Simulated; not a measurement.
The relaxed structure here is a generated cell of TaAs: the first start was made by placing the elements on the sites of a structure type, and the end was not matched to a known phase here, so it may be hypothetical. Known forms of TaAs include space group No. 109.

A relaxed structure of TaAs. The numbers are results of PBE (plane waves to 420 eV, PAW, scalar-relativistic), not measurements.

```
CELL_PARAMETERS angstrom
     -1.83166     1.83166     5.26486
      1.83166    -1.83166     5.26486
      1.83166     1.83166    -5.26486
ATOMIC_POSITIONS crystal
  Ta 0.75000 0.25000 0.50000
  Ta 0.00000 0.00000 0.00000
  As 0.50000 0.50000 0.00000
  As 0.25000 0.75000 0.50000
```

Determine the symmetry and give the standard cell with its independent sites.

Space group I4₁/amd, origin choice 1 (No. 141); a = b = 3.663 Å, c = 10.530 Å, α = β = γ = 90.00°

| atom | site | symmetry | x | y | z |
|---|---|---|---|---|---|
| Ta | 4a | -4m2 | 0.0000 | 0.0000 | 0.0000 |
| As | 4b | -4m2 | 0.0000 | 0.0000 | 0.5000 |

This is the AFLOW prototype AB_tI8_141_a_b ("40", as in NbP).

Give the shortest distances between elements (the closest pairs, up to four, under 3.6 Å).

As–Ta 2.59 Å; Ta–Ta 3.21 Å; As–As 3.21 Å.

- Volume per atom = 17.66 Å³
- Band gap = no gap (metallic)
- Density of states at the Fermi level = about 0.86 states/eV/atom (0.05 eV Fermi–Dirac broadening, 18×18×18 k-mesh)

No spin polarisation in the result.

The run could not lose the symmetry of its start: the end is stationary, and may be a saddle point rather than a minimum.

All atoms sit on sites fixed by symmetry, so only the cell could relax.
